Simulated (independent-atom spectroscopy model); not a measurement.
Calculated thin-foil intensities (RBEB ionisation, xraylib yields and rates) for an ideal detector. Only a fixed set of main lines is modelled (Kα, Kβ; from Sc Lℓ, Lη, Lα, Lβ1-4,6,15, Lγ1-3; from Gd Mα and Mβ, which are rough), and Siegbahn partners within 80 eV are merged at their weighted mean. Lines under 0.5 % are left out. Conditions: 100 keV beam, spectrum up to 10 keV.

Problem. Which composition gives this spectrum?

```
energy (keV)  relative intensity
       0.884                 3.6
       0.907                 1.3
       1.012                63.6
       1.035                24.8
       1.107                 3.3
       1.291                42.7
       1.328                16.2
       2.270               100.0
       2.362                52.4
       5.743                 2.3
       6.491                55.1
       6.534                0.65
       7.204                 4.6
       7.248                24.0
       7.370                 6.4
       7.374                0.54
       7.636                 9.3
       8.426                 4.2
       8.631                51.3
       8.737                 2.7
       8.953                 2.8
       9.572                 7.0
```

In this model the signal per atom, relative to the largest, is 0.636 for the peak at 1.012, 0.551 for the peak at 6.491, 1.00 for the peak at 2.270.

A. Dy₂TlZn
B. DyTlZn
C. Dy₂Tl₃Zn₃
D. Dy₂Tl₂Zn

Solution. B. Assignments: 0.884 Zn Lℓ, 0.907 Zn Lη, 1.012 Zn Lα1,2, 1.035 Zn Lβ1, 1.107 Zn Lβ3,4, 1.291 Dy Mα1,2, 1.328 Dy Mβ, 2.270 Tl Mα1,2, 2.362 Tl Mβ, 5.743 Dy Lℓ, 6.491 Dy Lα1,2, 6.534 Dy Lη, 7.204 Dy Lβ4, 7.248 Dy Lβ1, 7.370 Dy Lβ3, 7.374 Dy Lβ6, 7.636 Dy Lβ2,15, 8.426 Dy Lγ1, 8.631 Zn Kα1,2, 8.737 Dy Lγ2,3, 8.953 Tl Lℓ, 9.572 Zn Kβ1,3. Intensity over signal per atom gives Zn 63.6/0.636 ≈ 100, Dy 55.1/0.551 ≈ 100, Tl 100.0/1.00 ≈ 100, in the ratio 1 : 1 : 1.
